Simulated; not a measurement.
SbTePd in space group P2_13 (No. 198; Sb on 4a, Te on 4a, Pd on 4a), PBE (plane waves, PAW), all energies at zero smearing, with the estimated change up to a 700 eV cutoff added, with one set of potentials and settings (totals compare only within such a set). Cell of 12 atoms (4 Sb, 4 Te, 4 Pd): -81753.557 eV.

```tsv
element	reference phase	E (eV/atom)
Sb	R-3m, 2 atoms in the cell	-6484.4916
Te	P3_221, 3 atoms in the cell	-6979.9590
Pd	Fm-3m, 1 atoms in the cell	-6972.8544
```

Formation energy per atom, worked out: (-81753.557 − 4×(-6484.4916) − 4×(-6979.9590) − 4×(-6972.8544))/12 = -0.361 eV/atom (-35 kJ per mol of atoms), at 0 K, without zero-point energy or fitted corrections.

The first step of the workflow began from a Materials Project structure, measured or hypothetical; the Crystallography Open Database files this formula in space group No. 198, but the cells were not matched. Whether it is the stable phase at ambient conditions was not checked. The cell was relaxed with PBE under the symmetry of its start; whether a distortion lowers the energy is not shown. The run is not spin-polarised. The references are the lowest solids computed at this level, not always the standard phases. Scalar-relativistic: spin–orbit coupling is off unless named, which matters more the heavier the elements.

Potentials: the later of the program's two PAW sets.
